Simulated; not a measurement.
**Is this MnI4 stable against decomposition?**

All numbers below come from an electronic-structure code, DFT PBE, scalar-relativistic, plane waves, PAW. Settings: cutoff 420 eV, Γ-centred meshes spaced at most about 0.3 Å⁻¹, and about 0.25 Å⁻¹ or finer for metals (2π included), Gaussian smearing. Spin is collinear.

Formation energies are uncorrected and refer to the elements' standard structures at the same level.

Temperature and zero-point effects are left out. No dispersion correction is applied, so the spacing and binding between layers, chains or molecules are poorly described (MnI2 P-3m1). These runs have no spin–orbit coupling, which can matter for I. No Hubbard U is applied to the 3d shell of Mn. The reference form of I is held partly by dispersion forces, which this level lacks. The magnetic state reached may not be the lowest.

The competitors are the elements and 1 reference phase of this chemical system (from databases or known types: MnI2), relaxed at the same level; other known phases may be missing.

The candidate was reached from: Hg4Pt type (Im-3m).

Space group Im-3m (No. 229). a = 7.220 Å, b = 7.220 Å, c = 7.220 Å, α = 90.00°, β = 90.00°, γ = 90.00°
```
atom  site  symmetry       x       y       z
  Mn    2a      m-3m  0.0000  0.0000  0.0000
   I    8c      .-3m  0.2500  0.2500  0.2500
```

Question: Into what would it decompose?

Answer: Its formation energy is 0.187 eV/atom. The lowest competing mixture at this composition is this:

| phase | space group | source | share of atoms | ΔE_f (eV/atom) |
| --- | --- | --- | --- | --- |
| I | - | element | 0.4000 | -0.0001 |
| MnI2 | P-3m1 (No. 164) | Materials Project | 0.6000 | -0.431 |

The lowest database cell of I (-0.0001) lies slightly below the reference, hence the non-zero entry.

The mixture lies at -0.259 eV/atom, and the candidate lies 0.45 eV/atom above it. The candidate matches no cell in the subsets of the Crystallography Open Database and the Materials Project at hand. The margin is far too high for a likely synthesis. It carries parallel moments up to 4.5 μB.
